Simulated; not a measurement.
Input:

MgSnO$_{3}$:
```cif
data_MgO3Sn
_chemical_formula_sum 'Mg1 Sn1 O3'
_space_group_name_H-M_alt 'P 1'
_space_group_IT_number 1
_cell_length_a 3.98580
_cell_length_b 3.98580
_cell_length_c 3.98580
_cell_angle_alpha 90.000
_cell_angle_beta 90.000
_cell_angle_gamma 90.000
loop_
_space_group_symop_operation_xyz
  'x, y, z'
loop_
_atom_site_label
_atom_site_type_symbol
_atom_site_fract_x
_atom_site_fract_y
_atom_site_fract_z
_atom_site_occupancy
Mg1 Mg 0.00000 0.00000 0.00000 1
Sn1 Sn 0.50000 0.50000 0.50000 1
O1 O 0.00000 0.50000 0.50000 1
O2 O 0.50000 0.50000 0.00000 1
O3 O 0.50000 0.00000 0.50000 1
```

This is the PBEsol-relaxed structure.

**Question.** All from PBEsol (plane waves, PAW), unless another level is named. Give the Born charges (a third of the trace).

**Answer.** Mg +2.66, Sn +3.97, O -2.21 e.

**Question.** And the electronic dielectric constant ε∞ (DFPT)?

**Answer.** 4.29.

Space group Pm-3m (cubic perovskite). A made-up cell: these elements were put on the sites of a structure type; neither database checked (COD, Materials Project) lists it. Whether it is the stable phase at ambient conditions was not checked. The PBEsol relaxation kept the symmetry of its start. At this level the phase is dynamically unstable (imaginary phonons). Spin–orbit coupling is left out wherever it is not named.

Potentials: the earlier of the program's two PAW sets. The files were generated under PBE; for other functionals the program regenerates the frozen cores, and for LDA and PBEsol the local potential too.
